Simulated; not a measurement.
FGe:
```
CELL_PARAMETERS angstrom
      4.28452     0.00000     0.00000
     -2.14226     3.71050     0.00000
      0.00000     0.00000    35.00000
ATOMIC_POSITIONS crystal
  Ge 0.33333 0.66667 0.49164
  Ge 0.66667 0.33333 0.50836
  F  0.33333 0.66667 0.44103
  F  0.66667 0.33333 0.55897
```
Free-standing layer in the xy plane with vacuum along z and no interaction between images.

In-plane strain on the PBE-relaxed layer, atoms relaxed; the unnamed program at the PBE level (PAW). Strained cells keep their symmetry and size, so buckling under compression is not allowed; words on stability below refer to the unstrained layer. The work function is the vacuum level minus the Fermi level. The unstrained layer has no gap at this level; wherever strain opens one, the Fermi level is set somewhere inside it, and the work function is then not the ionization energy.

```json
[
 {"strain x / y (%)": "-4 / -4", "ΔE (meV/atom)": "?", "tension xx (N/m)": "?", "tension yy (N/m)": "?", "thickness (Å)": "?", "work function (eV)": "?"},
 {"strain x / y (%)": "-2 / -2", "ΔE (meV/atom)": "?", "tension xx (N/m)": "?", "tension yy (N/m)": "?", "thickness (Å)": "?", "work function (eV)": "?"},
 {"strain x / y (%)": "-1 / 0", "ΔE (meV/atom)": "0.4", "tension xx (N/m)": "-0.31", "tension yy (N/m)": "-0.07", "thickness (Å)": "4.13", "work function (eV)": "7.04"},
 {"strain x / y (%)": "0 / 0", "ΔE (meV/atom)": "0.0", "tension xx (N/m)": "0.01", "tension yy (N/m)": "0.01", "thickness (Å)": "4.13", "work function (eV)": "7.05"},
 {"strain x / y (%)": "1 / 0", "ΔE (meV/atom)": "0.4", "tension xx (N/m)": "0.30", "tension yy (N/m)": "0.07", "thickness (Å)": "4.12", "work function (eV)": "7.03"},
 {"strain x / y (%)": "2 / 2", "ΔE (meV/atom)": "3.5", "tension xx (N/m)": "0.67", "tension yy (N/m)": "0.67", "thickness (Å)": "4.11", "work function (eV)": "7.01"},
 {"strain x / y (%)": "4 / 4", "ΔE (meV/atom)": "13.1", "tension xx (N/m)": "1.18", "tension yy (N/m)": "1.18", "thickness (Å)": "4.09", "work function (eV)": "6.95"}
]
```

Problem. Fill in the missing entries.

Solution. 
- -2 / -2, ΔE (meV/atom): 3.8
- -2 / -2, tension xx (N/m): -0.80
- -2 / -2, tension yy (N/m): -0.80
- -2 / -2, thickness (Å): 4.15
- -2 / -2, work function (eV): 7.02
- -4 / -4, ΔE (meV/atom): 16.4
- -4 / -4, tension xx (N/m): -1.86
- -4 / -4, tension yy (N/m): -1.86
- -4 / -4, thickness (Å): 4.18
- -4 / -4, work function (eV): 6.85

Space group P-3m1 (capped honeycomb (chair)-type). The layer was typed in or built on a layer type; whether it exists free-standing was not checked. The cell was relaxed with PBE under the symmetry of its start; its stability against distortions is not shown here.

Potentials: the later of the program's two PAW sets.
